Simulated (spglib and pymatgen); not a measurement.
**WSe$_{2}$ structure problem**

```
CELL_PARAMETERS angstrom
      3.31794     0.00000     0.00000
     -1.65897     2.87342     0.00000
      0.00000     0.00000    16.65814
ATOMIC_POSITIONS crystal
  W  0.00000 0.00000 0.00000
  Se 0.33333 0.66667 0.09979
  Se 0.33333 0.66667 0.90021
```

Question: Write the same structure as an XYZ file.

Answer: 
```xyz
3
Lattice="3.3179 0.0000 0.0000 -1.6590 2.8734 0.0000 0.0000 0.0000 16.6581" Properties=species:S:1:pos:R:3 pbc="T T T"
W      0.0000     0.0000     0.0000
Se     0.0000     1.9156     1.6623
Se     0.0000     1.9156    14.9958
```

Structure: Materials Project mp-1023936, relaxed with DFT. (spglib and pymatgen; tolerance 0.01 Å.)
